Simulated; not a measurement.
Starting cell, PbS (rock salt):

```
PbS
1.0
    0.00000     5.90270     5.90270
    2.95135     2.95135     5.90270
    2.95135     2.95135     0.00000
Pb S
2 2
Cartesian
  2.95135   2.95135   2.95135
  2.95135   5.90270   5.90270
  0.00000   0.00000   0.00000
  2.95135   5.90270   2.95135
```

A phonon eigenvector at X = (0.5, 0.5, 0.0) is frozen into this cell: atom i moves by Q times the vector below, so Q is the largest atomic displacement, in Å. The cell is held. It is one choice among 2 degenerate patterns. (q is in reciprocal vectors of the primitive cell; the cell shown is doubled to hold the pattern.)

```csv
atom,x,y,z
Pb1,0.000,0.066,0.000
Pb2,0.000,-0.066,0.000
S3,0.000,1.000,0.000
S4,0.000,-1.000,0.000
```

Computed with PBEsol (plane waves to 420 eV, PAW, scalar-relativistic). k mesh 10×10×10 (Γ-centred), Fermi-Dirac smearing 0.05 eV. PbS was relaxed with its symmetry unable to fall. Spin-orbit coupling is left out, though Pb is heavy. The relaxation of PbS began in P3_121 and ended in this group.

```csv
Q (Å),−dE/dQ from forces (eV/Å)
-0.100,0.279
-0.083,0.226
-0.067,0.176
-0.050,0.130
-0.033,0.085
-0.017,0.042
0.000,0.000
0.017,-0.042
0.033,-0.085
0.050,-0.130
0.067,-0.176
0.083,-0.226
0.100,-0.279
```

**Question.** What harmonic wavenumber does the curvature at Q = 0 give?

**Answer.** 102 cm⁻¹. E″ = 2.53 eV/Å², M = Σ mᵢ|uᵢ|² = 65.9 u, ν̃ = 521.5·√(|E″|/M).

(A displaced cell: forces are minus the slopes of the energy, force constants its curvatures, and phonons follow from these.)
